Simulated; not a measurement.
Data:

FeCo:
```
FeCo
1.0
    2.84488     0.00000     0.00000
    0.00000     2.84488     0.00000
    0.00000     0.00000     2.84488
Fe Co
1 1
Cartesian
  0.00000   0.00000   0.00000
  1.42244   1.42244   1.42244
```
The run is spin-polarised.

This is the PBE-relaxed structure.

Problem. All from PBE in a plane-wave PAW code, unless another level is named. Estimate the magnetic order.

Solution. ferromagnetic.

Space group Pm-3m (CsCl type). Symmetry was held in the PBE relaxation. Magnetic state: ferromagnetic, chosen from 5 collinear starts compared on coarse meshes (ties went to the first, and starts can fall back to one state), not a proven ground state. Textbook magnetic order: ferromagnetic.

Potentials: the later of the program's two PAW sets.
